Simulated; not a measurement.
# CoSn and its competing phases

Method: DFT PBE, scalar-relativistic, plane waves, PAW. All cells share a 420 eV cutoff and Γ-centred k meshes spaced at most about 0.3 Å⁻¹ (about 0.25 or finer for metals, 2π included). Spin is collinear in cells that carry moments; the others ran without spin or lost their moments.

The zero of energy is the elements' standard structures at the same level; no fitted shifts are applied. The references include grey tin.

Temperature and zero-point effects are left out. The magnetic state reached may not be the lowest.

The competitors are the elements and 6 reference phases of this chemical system (from databases or known types: Co2Sn, Co3Sn, Co3Sn2, CoSn, CoSn2, CoSn3), relaxed at the same level; other known phases may be missing.

The candidate was reached from: random cell.

```
Sn Co
1.0
     3.16029    0.00000    0.00000
     0.00000    3.16029    0.00000
     0.00000    0.00000    3.16029
Sn Co
1 1
Direct
  0.50000 0.50000 0.50000
  0.00000 0.00000 0.00000
```

Problem. Is it stable, and against what?

Solution. Not the lowest form: another structure of the same formula lies lower. Its formation energy is 0.174 eV/atom. The lowest competing phase at this composition is this:

```
phase       space group             source  share of atoms  ΔE_f (eV/atom)
 CoSn  P6/mmm (No. 191)  Materials Project          1.0000          -0.087
```

The candidate lies 0.26 eV/atom above this phase. The candidate matches no cell in the subsets of the Crystallography Open Database and the Materials Project at hand. The margin is far too high for a likely synthesis. It has the caesium chloride type. It carries parallel moments up to 0.8 μB.
